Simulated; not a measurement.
Rb2ScAgCl6 (space group Fm-3m)

```yaml
crystal:
  lattice:
    - [0.00000, 5.11887, 5.11887]
    - [5.11887, 0.00000, 5.11887]
    - [5.11887, 5.11887, 0.00000]
  atoms:
    - { symbol: Rb, position: [0.75000, 0.75000, 0.75000] }
    - { symbol: Rb, position: [0.25000, 0.25000, 0.25000] }
    - { symbol: Sc, position: [0.00000, 0.00000, 0.00000] }
    - { symbol: Ag, position: [0.50000, 0.50000, 0.50000] }
    - { symbol: Cl, position: [0.75909, 0.24091, 0.24091] }
    - { symbol: Cl, position: [0.24091, 0.75909, 0.75909] }
    - { symbol: Cl, position: [0.24091, 0.75909, 0.24091] }
    - { symbol: Cl, position: [0.75909, 0.24091, 0.75909] }
    - { symbol: Cl, position: [0.24091, 0.24091, 0.75909] }
    - { symbol: Cl, position: [0.75909, 0.75909, 0.24091] }
```

The slice is a {100} plane (indices of the conventional cell) through the point (0.000, 0.000, 0.000) (fractional), spanned by u = [100] and v = [0 1 -1] in vectors of this cell: u (7.24 Å) and v (7.24 Å, at 90° to u). It covers one period; positions are fractions (u, v).

Calculation: PBEsol (plane waves to 420 eV, PAW, scalar-relativistic). k mesh 6×6×6. Inside the PAW spheres the values are not all-electron values, and peaks at nuclei hang on which shells count as valence. Rb2ScAgCl6 is run without spin polarisation. Rb2ScAgCl6 was relaxed with its symmetry unable to fall. This structure of Rb2ScAgCl6 comes from the Materials Project and wasn't matched to a measured cell, so whether it has been observed is unchecked.

Three fields on this plane, each scaled to ten steps between its own extremes (0 low, 9 high; the total valence density on a logarithmic scale, the potential cut 8 eV below its top; x marks points blanked near nuclei; v = 0 in the bottom row):

Map A
```
|xxxx766654321000123456667xxx|
|xxxx877776542101245677778xxx|
|xxx889xx9875321235789xx988xx|
|77889xxxxx865323568xxxxx9887|
|6679xxxxxxx7543457xxxxxxx976|
|567xxxxxxxx8643468xxxxxxxx76|
|567xxxxxxxx8654568xxxxxxxx76|
|4579xxxxxxx8655568xxxxxxx975|
|4468xxxxxx987666789xxxxxx864|
|33578xxxx98889998889xxxx8753|
|224567888889xxxxx98888876542|
|11235566678xxxxxxx8766655321|
|00123445569xxxxxxx9655443210|
|00012334569xxxxxxx9654332100|
|00123445569xxxxxxx9655443210|
|11235566678xxxxxxx8766655321|
|224567888889xxxxx98888876542|
|33578xxxx98889998889xxxx8753|
|4468xxxxxx987666789xxxxxx864|
|4579xxxxxxx8655568xxxxxxx975|
|567xxxxxxxx8654568xxxxxxxx76|
|567xxxxxxxx8643468xxxxxxxx76|
|6679xxxxxxx7543457xxxxxxx976|
|77889xxxxx865323568xxxxx9887|
|xxx889xx9875321235789xx988xx|
|xxxx877776542101245677778xxx|
|xxxx766654321000123456667xxx|
|xxxx765544321000123445567xxx|
```

Map B
```
|xxxx112221100000001122211xxx|
|xxxx147776531000135677741xxx|
|xxx159xx9986200026899xx951xx|
|11159xxxxx984000489xxxxx9511|
|0149xxxxxxx9510159xxxxxxx941|
|027xxxxxxxx9510159xxxxxxxx72|
|027xxxxxxxx9410149xxxxxxxx72|
|0279xxxxxxx7200027xxxxxxx972|
|0169xxxxxx831111138xxxxxx961|
|01589xxxx84112221148xxxx9851|
|003689997311xxxxx11379998630|
|00124554211xxxxxxx1124554210|
|00000111012xxxxxxx2101110000|
|00000000012xxxxxxx2100000000|
|00000111012xxxxxxx2101110000|
|00124554211xxxxxxx1124554210|
|003689997311xxxxx11379998630|
|01589xxxx84112221148xxxx9851|
|0169xxxxxx831111138xxxxxx961|
|0279xxxxxxx7200027xxxxxxx972|
|027xxxxxxxx9410149xxxxxxxx72|
|027xxxxxxxx9510159xxxxxxxx72|
|0149xxxxxxx9510159xxxxxxx941|
|11159xxxxx984000489xxxxx9511|
|xxx159xx9986200026899xx951xx|
|xxxx147776531000135677741xxx|
|xxxx112221100000001122211xxx|
|xxxx100000000000000000001xxx|
```

Map C
```
|xxxx036899999999999998630xxx|
|xxxx035678999999999876530xxx|
|xxx001xx2689999999862xx100xx|
|00000xxxxx589999985xxxxx0000|
|2331xxxxxxx7999997xxxxxxx133|
|665xxxxxxxx5899985xxxxxxxx56|
|886xxxxxxxx5899985xxxxxxxx68|
|9973xxxxxxx5788875xxxxxxx379|
|9986xxxxxx156555651xxxxxx689|
|99985xxxx14420002441xxxx5899|
|999987555540xxxxx04555578999|
|99999988762xxxxxxx2678899999|
|99999999850xxxxxxx0589999999|
|99999999850xxxxxxx0589999999|
|99999999850xxxxxxx0589999999|
|99999988762xxxxxxx2678899999|
|999987555540xxxxx04555578999|
|99985xxxx14420002441xxxx5899|
|9986xxxxxx156555651xxxxxx689|
|9973xxxxxxx5788875xxxxxxx379|
|886xxxxxxxx5899985xxxxxxxx68|
|665xxxxxxxx5899985xxxxxxxx56|
|2331xxxxxxx7999997xxxxxxx133|
|00000xxxxx589999985xxxxx0000|
|xxx001xx2689999999862xx100xx|
|xxxx035678999999999876530xxx|
|xxxx036899999999999998630xxx|
|xxxx026899999999999998620xxx|
```

Task: Assign the maps to these fields: electron localisation function (ELF); valence electron density; electrostatic potential energy of an electron, from the cell's mean.

Result: A is the valence electron density; B is the electron localisation function (ELF); C is the electrostatic potential energy of an electron, from the cell's mean.
